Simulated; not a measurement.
Question: Li$_{3}$In$_{2}$ in space group R-3m (No. 166; Li on 3a, Li on 6c, In on 6c) is relaxed with plane-wave PAW PBE. What lattice parameters of the conventional cell result?

Answer: a = 4.771 Å, c = 14.660 Å.

Question: Give the free coordinates with the occupied sites.

Answer: In one choice of origin and axes:

```
atom  site  symmetry       x       y       z
----  ----  --------  ------  ------  ------
Li      3a       -3m  0.0000  0.0000  0.0000
Li      6c        3m  0.0000  0.0000  0.4043
In      6c        3m  0.0000  0.0000  0.2084
```

The workflow started from an entry of the Crystallography Open Database (COD). Whether it is the stable phase at ambient conditions was not checked. The cell was relaxed with PBE under the symmetry of its start; whether a distortion lowers the energy is not shown. Axis ratios of metals converge slowly with the k-mesh, so a and c are less sure than the volume.

Potentials: the later of the program's two PAW sets.
